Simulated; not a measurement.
AlNi₃B (anti-perovskite, Pm-3m) at seven volumes, the unnamed program at the r²SCAN level (PAW), scaled uniformly. One row is withheld.

```tsv
V (Å³/atom)	P (GPa)
9.757	22.68
10.078	13.88
10.400	?
10.722	0.02
11.043	-5.40
11.365	-10.00
11.686	-13.92
```

### Question
Fit the shown pressures and predict the withheld one.

### Answer
Third-order Birch–Murnaghan: P = (3/2)B₀(x^(7/2) − x^(5/2))[1 + (3/4)(B′ − 4)(x − 1)] with x = (V₀/V)^(2/3). Least squares on the six rows gives V₀ = 10.723 Å³/atom, B₀ = 195.3 GPa, B′ = 4.38. At V = 10.400, x = 1.0206 and P = 6.39 GPa. The run itself gave 6.39 GPa.

The start of the workflow was typed in or built on a structure type; neither database checked (COD, Materials Project) lists it. Its standing as an ambient phase is unchecked. The cell was relaxed with r²SCAN under the symmetry of its start; its stability against distortions is not shown here. The workflow began spin-polarised and lost its moments.

Potentials: the earlier of the program's two PAW sets. The files were generated under PBE; for other functionals the program regenerates the frozen cores, and for LDA and PBEsol the local potential too.
